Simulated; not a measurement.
# CaTiO3, first-principles data

CaTiO3:
```
CaTiO3
1.0
    2.69975     1.55870     4.44273
   -2.69975     1.55870     4.44273
    0.00000    -3.11740     4.44273
Ca Ti O
2 2 6
Direct
  0.27614   0.27614   0.27614
  0.77614   0.77614   0.77614
  0.01619   0.01619   0.01619
  0.51619   0.51619   0.51619
  0.74850   0.18288   0.32659
  0.32659   0.74850   0.18288
  0.18288   0.32659   0.74850
  0.82659   0.68288   0.24850
  0.24850   0.82659   0.68288
  0.68288   0.24850   0.82659
```

Space group R3c (No. 161); conventional cell a = b = 5.399 Å, c = 13.328 Å, α = β = 90.00°, γ = 120.00°.

Method: the unnamed program at the PBEsol level (PAW). Geometry: relaxed at this level of theory. Other levels are named where they apply.

**Cell and energy**

```
Quantity                                                       Value
-----------------------------------------------------  -------------
Volume per atom                                             11.22 Å³
Density                                                   4.02 g/cm³
Formation energy from the elements (no fitted shifts)  -3.20 eV/atom
```

**Electronic structure**

```
Property                                                                        Value
------------------------------------------------  -----------------------------------
Band gap                                                           2.85 eV (indirect)
Valence-band maximum                                                             at F
Conduction-band minimum                                                          at Γ
Smallest direct gap on the standard path                                      2.95 eV
Electron effective mass, band 1 of 2 at the edge       6.3 along x, 0.95 along z (mₑ)
Electron effective mass, band 2 of 2 at the edge      0.95 along x, 0.95 along z (mₑ)
Hole effective mass                               2.1, 4.0, 5.6 mₑ (principal values)
```

**Magnetism**

```
Property                                          Result
--------------  ----------------------------------------
Magnetic order  non-magnetic (starting moments vanished)
```

**Mechanics**

```
Quantity                                                                                                                             Value
-----------------------------------------------------------  -----------------------------------------------------------------------------
Bulk modulus (Birch–Murnaghan fit)                                                                                                 142 GPa
Pressure derivative B′                                                                                                                 6.9
Elastic constants (relaxed ions, GPa)                                  C11 = 317, C12 = 134, C13 = 80.7, C14 = 19.3, C33 = 192, C44 = 64.2
Mechanical stability                                                                                stable (all eigenvalues of C positive)
Hill bulk and shear moduli                                                                                                151 and 75.7 GPa
Young's modulus                                                                                                                    194 GPa
Poisson's ratio                                                                                                                       0.28
Debye temperature from the elastic constants                                                                                         643 K
Piezoelectric stress constants (proper, relaxed ions, C/m²)  e15 = e24 = 3.63, e16 = e21 = -1.62, e22 = 1.62, e31 = e32 = 1.59, e33 = 5.35
```

**Dielectric response**

```
Item                                                                             Result
--------------------------------------------------------  -----------------------------
Electronic dielectric constant ε∞ (DFPT)                      5.92 (xx = yy), 5.48 (zz)
Static dielectric constant ε0 (ions relaxed, cell fixed)      58.4 (xx = yy), 41.9 (zz)
Born charges (a third of the trace)                       Ca +2.49, Ti +6.28, O -2.92 e
```

**Phonons**

```
Item                                                                 Value
--------------------------------------------------  ----------------------
Highest zone-centre frequency (without LO–TO term)               815 cm^-1
Zone-centre stability                               no imaginary mode at Γ
```

The start of the workflow was typed in or built on a structure type; neither database checked (COD, Materials Project) lists it. COD files the formula under space group No. 11, 62, 65, 140, 221. Its standing as an ambient phase is unchecked. The PBEsol relaxation kept the symmetry of its start. The workflow began spin-polarised and lost its moments. Signs of piezoelectric constants follow the polarity of the cell as given. The references are the lowest solids computed at this level, not always the standard phases (solids in place of the gases).

Potentials: the earlier of the program's two PAW sets. The files were generated under PBE; for other functionals the program regenerates the frozen cores, and for LDA and PBEsol the local potential too.
